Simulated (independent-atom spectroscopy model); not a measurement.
Simulated ion backscattering from a thin film (Rutherford cross sections with L'Ecuyer screening, mean atomic weights, no energy loss or resonances); ideal resolution, and atoms about as light as the ion give no peak. Conditions: 2 MeV ⁴He ions, scattering angle 170°.

Q: Which composition gives this spectrum?

```
energy (keV)  relative intensity
        1766               100.0
        1786                62.1
```

In this model the signal per atom, relative to the largest, is 0.805 for the peak at 1766, 1.00 for the peak at 1786.

A. CeTe₂
B. Ce₃Te₄
C. CeTe
D. Ce₂Te₃

A: A. Assignments: 1766 Te, 1786 Ce. Intensity over signal per atom gives Te 100.0/0.805 ≈ 120, Ce 62.1/1.00 ≈ 62, in the ratio 2 : 1.
